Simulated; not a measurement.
A run. Input:

Input:
```yaml
crystal:
  lattice:
    - [4.4479237297, 0.0, 0.0]
    - [0.0, 4.4479237297, 0.0]
    - [0.0, 0.0, 4.4479237297]
  atoms:
    - { symbol: Sc, position: [0.0, 0.5, 0.5] }
    - { symbol: Sc, position: [0.0, 0.0, 0.0] }
    - { symbol: Sc, position: [0.5, 0.5, 0.0] }
    - { symbol: Sc, position: [0.5, 0.0, 0.5] }
    - { symbol: O, position: [0.5, 0.5, 0.5] }
    - { symbol: N, position: [0.5, 0.0, 0.0] }
    - { symbol: N, position: [0.0, 0.5, 0.0] }
    - { symbol: N, position: [0.0, 0.0, 0.5] }
kpoints:
  mp_grid: { grid: [9, 9, 9] }
basis: { xc_grid: 2 }
hamiltonian:
  xc: pbesol
  pseudopotentials: { paw: { folder: ./paw }, kind: paw }
scf:
  occupations: { method: gaussian, width: 0.05 }
relax:
  f_tol: 0.002
  max_steps: 60
  cell: { stress_tol: 0.03 }
output: { eigenvalues: true }
```

Output (shortened):

```
Pseudopotential: Sc, paw, valence charge 11
Pseudopotential: O, paw, valence charge 6
Pseudopotential: N, paw, valence charge 5
Functional definition: PBEsol
Crystal: 8 atoms, lattice volume = 87.998 Å³
Basis set: ecut = 420 eV, 1743 PW (Γ), exchange–correlation on 60×60×60 points (8 copies of the dense FFT grid, shifted against one another)
Bands: 41, of which v1, the nominal top of the filled ones, is band 33 counted from 1 (32 counted from 0)
Symmetry: 48 space group operations
Space group: Pm-3m (ITA 221), of the structure as read, at distance tolerance 4.4e-5 Å
k-points: 35 of 729
SCF iter   1: F=—  HF=-10160.884777 eV  |F-HF|=—  |Δ(HF+E_count)|=         —  Δρ=9.72e-2  dr2=1.22e1  ethr=3.10e-3  ⟨swp⟩=4.6  Hψ=4988  notcnv=0
preconditioner: auto → Resta (q_TF=auto, 2.594 Å⁻¹)
SCF iter   2: F=—  HF=-10158.680161 eV  |F-HF|=—  |Δ(HF+E_count)|=    2.20e0  Δρ=5.16e-2  dr2=1.43e0  ethr=3.10e-3  ⟨swp⟩=4.0  Hψ=3132  notcnv=0  defer=105
SCF iter   3: F=—  HF=-10158.448903 eV  |F-HF|=—  |Δ(HF+E_count)|=   2.31e-1  Δρ=1.91e-2  dr2=2.76e-1  ethr=2.19e-3  ⟨swp⟩=2.1  Hψ=2475  notcnv=0  defer=103
SCF iter   4: F=—  HF=-10158.414637 eV  |F-HF|=—  |Δ(HF+E_count)|=   3.43e-2  Δρ=4.32e-3  dr2=2.53e-2  ethr=4.25e-4  ⟨swp⟩=3.3  Hψ=2710  notcnv=0  defer=103
SCF iter   5: F=—  HF=-10158.409939 eV  |F-HF|=—  |Δ(HF+E_count)|=   4.70e-3  Δρ=1.18e-3  dr2=1.28e-3  ethr=3.89e-5  ⟨swp⟩=2.4  Hψ=2311  notcnv=0  defer=102
SCF iter   6: F=—  HF=-10158.409936 eV  |F-HF|=—  |Δ(HF+E_count)|=   3.53e-6  Δρ=7.21e-4  dr2=3.80e-4  ethr=1.97e-6  ⟨swp⟩=2.0  Hψ=1942  notcnv=0  defer=102
SCF iter   7: F=—  HF=-10158.409872 eV  |F-HF|=—  |Δ(HF+E_count)|=   6.36e-5  Δρ=2.35e-4  dr2=5.18e-5  ethr=5.85e-7  ⟨swp⟩=2.0  Hψ=1921  notcnv=0  defer=102
SCF iter   8: F=—  HF=-10158.409403 eV  |F-HF|=—  |Δ(HF+E_count)|=   4.69e-4  Δρ=5.50e-5  dr2=2.11e-6  ethr=7.96e-8  ⟨swp⟩=2.0  Hψ=1947  notcnv=0  defer=102
SCF iter   9: F=-10158.409404 eV  HF=-10158.409403 eV  |F-HF|=9.31e-9  |Δ(HF+E_count)|=   2.88e-7  Δρ=5.86e-6  dr2=1.48e-8  ethr=1.54e-10  ⟨swp⟩=12.9  Hψ=7132  notcnv=0
SCF 1 converged in 9 iterations: F = -10158.409404 eV  dr2 = 1.48e-8
relax step   1: F+E_penalty+E_count = -10158.40940351 eV  Δ(F+E_penalty+E_count) = +0.000e0 eV  max|allowed force component| = 0.0 eV/Å  Δτ_max = 0.0000 Å  P = -0.156 GPa  Ω = 87.998 Å³  (9 SCF iters, dr2 threshold 1.00e-7 eV, accepted)
Crystal: 8 atoms, lattice volume = 87.932 Å³
iter 1 solved again at ethr=2.59e-8 eV; its pass at ethr=3.10e-3 eV (dr2=1.69e-5 eV) is discarded
SCF iter   1: F=—  HF=-10158.410005 eV  |F-HF|=—  |Δ(HF+E_count)|=         —  Δρ=1.15e-4  dr2=1.59e-5  ethr=2.59e-8  ⟨swp⟩=1.4  Hψ=5698  notcnv=0
preconditioner: auto → Resta (q_TF=auto, 2.594 Å⁻¹)
SCF iter   2: F=—  HF=-10158.409541 eV  |F-HF|=—  |Δ(HF+E_count)|=   4.64e-4  Δρ=4.99e-5  dr2=1.95e-6  ethr=2.45e-8  ⟨swp⟩=2.0  Hψ=2443  notcnv=0
SCF iter   3: F=—  HF=-10158.409540 eV  |F-HF|=—  |Δ(HF+E_count)|=   4.27e-7  Δρ=1.52e-5  dr2=2.31e-7  ethr=3.00e-9  ⟨swp⟩=2.0  Hψ=1982  notcnv=0
SCF iter   4: F=-10158.409540 eV  HF=-10158.409540 eV  |F-HF|=1.18e-8  |Δ(HF+E_count)|=   5.56e-8  Δρ=4.02e-6  dr2=2.07e-8  ethr=9.31e-11  ⟨swp⟩=4.0  Hψ=4177  notcnv=0
SCF 2 converged in 4 iterations: F = -10158.409540 eV  dr2 = 2.07e-8
relax step   2: F+E_penalty+E_count = -10158.40954031 eV  Δ(F+E_penalty+E_count) = -1.368e-4 eV  max|allowed force component| = 0.0 eV/Å  Δτ_max = 0.0000 Å  P = +0.003 GPa  Ω = 87.932 Å³  energy of the carried Pulay correction = +1.057e-4 eV  (4 SCF iters, …
Crystal: 8 atoms, lattice volume = 87.932 Å³
iter 1 solved again at ethr=3.85e-9 eV; its pass at ethr=3.10e-3 eV (dr2=2.50e-6 eV) is discarded
SCF iter   1: F=—  HF=-10158.409866 eV  |F-HF|=—  |Δ(HF+E_count)|=         —  Δρ=1.48e-5  dr2=1.13e-7  ethr=3.85e-9  ⟨swp⟩=4.1  Hψ=9452  notcnv=0
preconditioner: auto → Resta (q_TF=auto, 2.594 Å⁻¹)
SCF iter   2: F=—  HF=-10158.409406 eV  |F-HF|=—  |Δ(HF+E_count)|=   4.60e-4  Δρ=1.13e-5  dr2=8.53e-8  ethr=1.74e-10  ⟨swp⟩=2.9  Hψ=2836  notcnv=0
SCF iter   3: F=—  HF=-10158.409406 eV  |F-HF|=—  |Δ(HF+E_count)|=   1.15e-8  Δρ=5.55e-6  dr2=1.32e-8  ethr=1.31e-10  ⟨swp⟩=2.0  Hψ=1739  notcnv=0
SCF iter   4: F=—  HF=-10158.409406 eV  |F-HF|=—  |Δ(HF+E_count)|=   1.80e-9  Δρ=1.08e-6  dr2=7.88e-10  ethr=2.03e-11  ⟨swp⟩=2.0  Hψ=1756  notcnv=0
SCF iter   5: F=—  HF=-10158.409406 eV  |F-HF|=—  |Δ(HF+E_count)|=  3.82e-11  Δρ=9.80e-7  dr2=4.42e-10  ethr=1.21e-12  ⟨swp⟩=2.0  Hψ=2219  notcnv=0
SCF iter   6: F=—  HF=-10158.409406 eV  |F-HF|=—  |Δ(HF+E_count)|=  5.64e-11  Δρ=7.34e-7  dr2=2.32e-10  ethr=1.00e-12  ⟨swp⟩=2.0  Hψ=1765  notcnv=0
SCF iter   7: F=—  HF=-10158.409406 eV  |F-HF|=—  |Δ(HF+E_count)|=  6.18e-11  Δρ=3.49e-7  dr2=4.26e-11  ethr=1.00e-12  ⟨swp⟩=1.1  Hψ=1438  notcnv=0
SCF iter   8: F=-10158.409406 eV  HF=-10158.409406 eV  |F-HF|=5.46e-12  |Δ(HF+E_count)|=  1.64e-11  Δρ=1.45e-7  dr2=1.11e-11  ethr=1.00e-12  ⟨swp⟩=5.4  Hψ=4776  notcnv=0
SCF 3 converged in 8 iterations: F = -10158.409406 eV  dr2 = 1.11e-11
relax step   3: F+E_penalty+E_count = -10158.40940554 eV  Δ(F+E_penalty+E_count) = +1.348e-4 eV  max|allowed force component| = 0.0 eV/Å  Δτ_max = 0.0000 Å  P = +0.001 GPa  Ω = 87.932 Å³  stress off target by 8.68e-4 GPa  SCF on the basis re-selected at this …
basis re-selected at this cell: Δ(F+E_penalty+E_count) = +1.348e-4 eV, ΔP = -0.002 GPa vs the last step
the relaxation is at rest under the 48 symmetry operations that the run kept from its start: a minimum is not shown …
SCF converged after 8 iterations
Free energy (F): -10158.409406 eV
Harris-Foulkes:  -10158.409406 eV  (|F-HF|=5.46e-12)
Internal energy: -10158.407223 eV  (E = F + TS)
E sigma→0 (E₀):  -10158.408314 eV
Entropy (-TS):   -0.002182 eV (-0.273 meV/atom)
Fermi energy:    14.203346 eV
--- Per-component energies (eV) ---
  E_band       = -368.092068
  E_kinetic    = 1395.481269
  E_local      = -3170.700704  (includes V_loc(G=0)·N_el)
  E_nonlocal   = 722.613856
  E_hartree    = 1109.707370
  E_xc         = -597.291986
  E_vxc        = -748.848420  (∫ρ·V_xc dr)
  E_paw        = -4389.665246  (= ΣΔE_a)
  E_vpaw       = -786.056166  (= ΣTr[D̂ρ^β])
  E_aug_tail   = 0.003332  (compensation charges beyond the density's cutoff)
  E_ewald      = -5229.190800
  E_core_change = 0.635685  (= ΣΔE_core)
  E_smearing   = -0.002182  (= −TS)
  E_closure    = 0.000000  (closes the sum)
  Σ components = -10158.409406   (vs F -10158.409406, Δ=0.00e0)
  [band-id]    e_kinetic+e_local+e_nonlocal+2·e_hartree+e_vxc+e_vpaw+e_augmentation_tail = -368.092092   (vs E_band -368.092068, Δ=-2.44e-5)
--- Forces (eV/Å), atoms counted from 1 ---
  atom   1  Sc     0.00000000     0.00000000     0.00000000
  atom   2  Sc     0.00000000     0.00000000     0.00000000
  atom   3  Sc     0.00000000     0.00000000     0.00000000
  atom   4  Sc     0.00000000     0.00000000     0.00000000
  atom   5  O      0.00000000     0.00000000     0.00000000
  atom   6  N      0.00000000     0.00000000     0.00000000
  atom   7  N      0.00000000     0.00000000     0.00000000
  atom   8  N      0.00000000     0.00000000     0.00000000
  max |Σ_I F_I| component: 0.0 eV/Å
--- Stress (GPa, compression-positive) ---
        0.000868       0.000000       0.000000
        0.000000       0.000868       0.000000
        0.000000       0.000000       0.000868
  P = ⅓ Tr σ = 0.0009 GPa (0.009 kbar)
--- Band table (eV; the first three rows and the last of 35) ---
  k-point 0: bands = ["-35.0556", "-34.9335", "-34.9335", "-34.3852", "-14.1187", "-14.1187", "-14.1187", "-13.7025", "-13.7025", "-13.7025", "-13.6643", "-13.6643", "-13.6643", "-13.1476", "-13.1476", "-13.1476", "-6.1816", "-0.8506", "-0.0564", "-0.0564", …
  k-point 1: bands = ["-35.0520", "-34.9366", "-34.9334", "-34.3857", "-14.1113", "-14.1093", "-14.1093", "-13.7069", "-13.7061", "-13.7061", "-13.6793", "-13.6664", "-13.6664", "-13.1625", "-13.1518", "-13.1518", "-6.1393", "-0.7857", "-0.0264", "-0.0075", …
  k-point 2: bands = ["-35.0419", "-34.9453", "-34.9333", "-34.3868", "-14.0897", "-14.0835", "-14.0835", "-13.7244", "-13.7244", "-13.7199", "-13.7179", "-13.6643", "-13.6643", "-13.2001", "-13.1628", "-13.1628", "-6.0312", "-0.6103", "0.0440", "0.1197", …
  k-point 34: bands = ["-34.9728", "-34.9692", "-34.9692", "-34.3903", "-14.5692", "-14.1375", "-14.1375", "-14.1328", "-13.7043", "-13.7043", "-13.5308", "-13.5308", "-13.5290", "-13.1340", "-13.1263", "-13.1263", "-5.1811", "0.9574", "0.9909", "0.9909", …
--- Relaxed structure (2 steps of the walk, 2 accepted, 1 SCFs on fresh bases) ---
  F+E_penalty+E_count = -10158.40940554 eV   max|allowed force component| = 0.0 eV/Å   (the final SCF, on the basis selected at the relaxed cell)
  cell:  # Å, volume = 87.9325 Å³
    - [4.44682217939439, 0.0, 0.0]
    - [0.0, 4.44682217939439, 0.0]
    - [0.0, 0.0, 4.44682217939439]
  atoms:
    - { symbol: Sc, position: [0.0, 0.5, 0.5] }
    - { symbol: Sc, position: [0.0, 0.0, 0.0] }
    - { symbol: Sc, position: [0.5, 0.5, 0.0] }
    - { symbol: Sc, position: [0.5, 0.0, 0.5] }
    - { symbol: O, position: [0.5, 0.5, 0.5] }
    - { symbol: N, position: [0.5, 3.991719208671273e-40, 0.0] }
    - { symbol: N, position: [0.0, 0.5, 0.0] }
    - { symbol: N, position: [0.0, 0.0, 0.5] }
```

Cost: around 30 core-seconds (rough) on shared cores.

The start of the workflow was typed in or built on a structure type; neither database checked (COD, Materials Project) lists it. Whether it is the stable phase at ambient conditions was not checked. The cell was relaxed with PBEsol under the symmetry of its start; whether a distortion lowers the energy is not shown. The run is not spin-polarised.

Potentials: the earlier of the program's two PAW sets. The files were generated under PBE; for other functionals the program regenerates the frozen cores, and for LDA and PBEsol the local potential too.

The program is a plane-wave DFT code.
